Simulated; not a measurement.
## Structures of Cu3B: which is lowest?

Plane-wave DFT with scalar-relativistic PAW potentials, cutoff 500 eV, Γ-centred meshes chosen by cell and gap, Gaussian smearing with energies taken to zero width. Every cell was relaxed (cell and atoms) in a run of its own, within the symmetry of its start. Functional: r2SCAN.

Relaxed structures (starts from databases or built by putting these elements on another compound's sites):
A. Pmmn, 8 atoms in the computed cell, a = 3.675 Å, b = 4.788 Å, c = 4.686 Å; sites (symmetry × multiplicity) B mm2 × 2, Cu m.. × 4 + mm2 × 2; start: built
B. Pm-3m, 4 atoms in the computed cell, a = 3.427 Å; sites (symmetry × multiplicity) B m-3m × 1, Cu 4/mm.m × 3; start: built
C. Fm-3m, 4 atoms in the computed cell, a = 5.444 Å; sites (symmetry × multiplicity) B m-3m × 4, Cu -43m × 8 + m-3m × 4; start: built

Q: Rank them by energy. Could pressure change the order?

A:
| structure | group | E − E(lowest) (meV/atom) | V (Å³/atom) | gap on mesh (eV) |
| --- | --- | --- | --- | --- |
| A | Pmmn | 0.0 | 10.30 | 0.00 |
| B | Pm-3m | 51 | 10.07 | 0.00 |
| C | Fm-3m | 68 | 10.08 | 0.00 |

A is lowest, 51 meV/atom under B. The two lowest differ in volume by under 3 %, too little for a first-order estimate of what pressure does to that pair (other pairs aren't weighed here); with rigid cells even 3 % in favour of the higher one would need about 27 GPa. Other structures may lie lower than all of these, and vibrations aren't counted.

Time and hardware: 3 timed runs behind this (r2SCAN cell relaxation; inputs of 4 to 8 atoms) took 50 s to 6.1 min of wall time each, on 1 to 2 threads of Arm Neoverse V1 or Arm Neoverse V2. Launch command of the longest: `dft run input.yaml --threads 2 --pin off --max-ram 5120MiB --backend cpu --events-out ev --progress --plain --runs-dir out`. The hosts were shared, and the program was a development build.
